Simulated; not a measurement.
The relaxed structure here is a generated cell of TiC: the first start was made by placing the elements on the sites of a structure type, and the end was not matched to a known phase here, so it may be hypothetical. Known forms of TiC include space group No. 225.

One stationary structure of TiC. The numbers are results of PBE (plane waves to 420 eV, PAW, scalar-relativistic), not measurements.

```cif
data_C3Ti3
_chemical_formula_sum 'Ti3 C3'
_space_group_name_H-M_alt 'P 1'
_space_group_IT_number 1
_cell_length_a 2.88306
_cell_length_b 5.53104
_cell_length_c 5.53104
_cell_angle_alpha 118.809
_cell_angle_beta 90.000
_cell_angle_gamma 90.000
loop_
_space_group_symop_operation_xyz
  'x, y, z'
loop_
_atom_site_label
_atom_site_type_symbol
_atom_site_fract_x
_atom_site_fract_y
_atom_site_fract_z
_atom_site_occupancy
Ti1 Ti 0.00000 0.40353 0.98534 1
Ti2 Ti 0.00000 0.50983 0.50983 1
Ti3 Ti 0.00000 0.98534 0.40353 1
C1 C 0.00000 0.12833 0.12833 1
C2 C 0.50000 0.33094 0.67533 1
C3 C 0.50000 0.67533 0.33094 1
```

Q: Find the space group and the Wyckoff positions (tolerance 0.01 Å).

A: Space group Amm2 (No. 38); a = 2.883 Å, b = 9.522 Å, c = 5.630 Å, α = β = γ = 90.00°

```json
[
 {"atom": "Ti", "site": "4d", "symmetry": "m..", "x": "0.0000", "y": "0.2091", "z": "0.1944"},
 {"atom": "Ti", "site": "2a", "symmetry": "mm2", "x": "0.0000", "y": "0.0000", "z": "0.5098"},
 {"atom": "C", "site": "2a", "symmetry": "mm2", "x": "0.0000", "y": "0.0000", "z": "0.1283"},
 {"atom": "C", "site": "4e", "symmetry": "m..", "x": "0.5000", "y": "0.3278", "z": "0.0031"}
]
```

Q: Give the shortest distances between elements (the closest pairs, up to four, under 3.6 Å).

A: C–Ti 2.03 Å; Ti–Ti 2.67 Å; C–C 2.88 Å.

Volume per atom: 12.88 Å³
Band gap: zero (metallic)
Density of states at the Fermi level: about 0.44 states/eV/atom (0.05 eV Fermi–Dirac broadening, 16×10×10 k-mesh)

No spin polarisation in the result.

The run could not lose the symmetry of its start, so the end can be a saddle point.

It was reached from a disturbed copy of a Amm2 (No. 38) cell, against which it lies -0.09 eV/atom.
